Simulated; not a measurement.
IrC:
```yaml
crystal:
  lattice:
    - [0.00000, 2.19003, 2.19003]
    - [2.19003, 0.00000, 2.19003]
    - [2.19003, 2.19003, 0.00000]
  atoms:
    - { symbol: Ir, position: [0.00000, 0.00000, 0.00000] }
    - { symbol: C, position: [0.50000, 0.50000, 0.50000] }
```

Relaxed with r²SCAN. Special points in fractions of this cell's reciprocal vectors: Γ (0.000, 0.000, 0.000); X (0.500, 0.000, 0.500); U (0.625, 0.250, 0.625); K (0.375, 0.375, 0.750); L (0.500, 0.500, 0.500); W (0.500, 0.250, 0.750).

### Question
List the band energies nearest the Fermi level at these points for r²SCAN in a plane-wave PAW code.

### Answer
In eV from the Fermi level; about four levels below and three above (degenerate sets whole), none deeper than 8.9 eV; … stands for higher levels left out; points with the same levels are listed once.

| k | below | above |
|---|---|---|
| Γ | -2.79 -2.79 -0.53 -0.53 -0.53 | … |
| X | -2.34 -2.34 -1.55 -0.61 -0.61 | … |
| U | -6.14 -5.36 -2.42 -1.11 | 0.23 2.30 … |
| L | -6.97 -6.97 -1.37 -1.37 | 0.21 6.49 … |
| W | -6.29 -6.29 -0.66 -0.66 -0.61 | 1.36 … |

Space group Fm-3m (rock salt). The start of the workflow was typed in or built on a structure type; neither database checked (COD, Materials Project) lists it. Its standing as an ambient phase is unchecked. The cell was relaxed with r²SCAN under the symmetry of its start. At this level the phase is mechanically unstable. No spin polarisation was allowed. Its formation energy is positive at this level. Spin–orbit coupling is left out wherever it is not named.

Potentials: the earlier of the program's two PAW sets. The files were generated under PBE; for other functionals the program regenerates the frozen cores, and for LDA and PBEsol the local potential too.
